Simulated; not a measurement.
**Property card for two-dimensional VGe2N4**

VGe$_{2}$N$_{4}$:
```
CELL_PARAMETERS angstrom
      2.97576     0.00000     0.00000
     -1.48788     2.57708     0.00000
      0.00000     0.00000    41.00000
ATOMIC_POSITIONS crystal
  N  0.33333 0.66667 0.41210
  Ge 0.66667 0.33333 0.42703
  N  0.66667 0.33333 0.47235
  V  0.00000 0.00000 0.50000
  N  0.66667 0.33333 0.52765
  Ge 0.66667 0.33333 0.57297
  N  0.33333 0.66667 0.58790
```
The run is spin-polarised; directions of the spins, atom by atom: 0 0 0 ↑ 0 0 0.
The layer is periodic in x and y and isolated along z.

Method: the unnamed program at the r²SCAN+D4 level (PAW). Lattice and atoms are relaxed at this level; other levels are named.

### Structure

* **In-plane lattice**: a = 2.976 Å
* **Distance between the outermost nuclei**: 7.21 Å

### Electronic structure

* **Band gap**: 0.10 eV (indirect)
* **Valence-band maximum**: at Γ
* **Conduction-band minimum**: at K
* **Ionisation potential (Kohn–Sham)**: 6.03 eV
* **Electron affinity (Kohn–Sham)**: 5.94 eV
* **Electron effective mass, in the valley at K**: 0.37 mₑ

### Magnetism

- Magnetic order = ferromagnetic
- Net moment = 0.14 μB per atom

### Charges

* **Bader charges**: N -1.58 to -1.47, Ge +2.12, V +1.86 e

Space group P-6m2 (MA2Z4 (prismatic core, outer Z over the empty site)-type). The layer was typed in or built on a layer type; whether it exists free-standing was not checked. Symmetry was held in the r²SCAN+D4 relaxation; its stability against distortions is not shown here. The final state is ferromagnetic, chosen from 2 collinear starts compared on coarse meshes (ties went to the first, and starts can fall back to one state), not a proven ground state. Other orbital occupations within this spin state were not tried. No Hubbard U is applied. Spin–orbit coupling is left out wherever it is not named.

Potentials: the later of the program's two PAW sets.
